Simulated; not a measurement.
## Property card for MoN2

MoN$_{2}$:
```yaml
crystal:
  lattice:
    - [4.29037, 0.00000, 0.00000]
    - [0.00000, 4.29037, 0.00000]
    - [0.00000, 0.00000, 2.72403]
  atoms:
    - { symbol: Mo, position: [0.50000, 0.50000, 0.00000] }
    - { symbol: Mo, position: [0.00000, 0.00000, 0.00000] }
    - { symbol: N, position: [0.88731, 0.38731, 0.50000] }
    - { symbol: N, position: [0.11269, 0.61269, 0.50000] }
    - { symbol: N, position: [0.61269, 0.88731, 0.50000] }
    - { symbol: N, position: [0.38731, 0.11269, 0.50000] }
```

Space group P4/mbm (No. 127); conventional cell a = 4.2904 Å, b = 4.2904 Å, c = 2.7240 Å, α = 90.00°, β = 90.00°, γ = 90.00°.

Method: DFT-PBEsol with PAW potentials. Geometry: relaxed at this level of theory. Other levels are named where they apply.

### Cell and energy

```yaml
volume_per_atom: 8.36 Å³
density: 8.21 g/cm³
Formation energy from the elements (no fitted shifts): -0.13 eV/atom
```

### Electronic structure

```yaml
electronic_character: metallic (no gap)
Density of states at the Fermi level: 0.26 states/eV per atom (mean over ±0.08 eV)
Gap with spin–orbit coupling: none (metallic)
```

### Mechanics

```yaml
Bulk modulus (Birch–Murnaghan fit): 370 GPa
Pressure derivative B′: 4.6
Elastic constants (relaxed ions, GPa): C11 = 751, C12 = 193, C13 = 155, C33 = 835, C44 = 262, C66 = 280
mechanical_stability: stable (all eigenvalues of C positive)
hill_bulk_and_shear_moduli: 371 and 282 GPa
Young's modulus: 675 GPa
Poisson's ratio: 0.20
debye_temperature_from_the_elastic_constants: 949 K
```

### Phonons

```yaml
highest_zone_centre_frequency: 1105 cm^-1
zone_centre_stability: no imaginary mode at Γ
```

The first step of the workflow began from a Materials Project structure, measured or hypothetical; the Crystallography Open Database copy checked does not list it. Whether it is the stable phase at ambient conditions was not checked. The cell was relaxed with PBEsol under the symmetry of its start. The run is not spin-polarised. As this level gives no gap, shear constants depend on the k-mesh and smearing (Fermi–Dirac, 0.1 eV here). As this level gives no gap, phonon frequencies hold no LO–TO term and depend on the k-mesh and smearing (Fermi–Dirac, 0.1 eV here). On the denser mesh and wider smearing of the elastic run this cell carries a stress of 0.4 GPa. The references are the lowest solids computed at this level, not always the standard phases (solids in place of the gases). Spin–orbit coupling is left out wherever it is not named.

Potentials: the later of the program's two PAW sets.
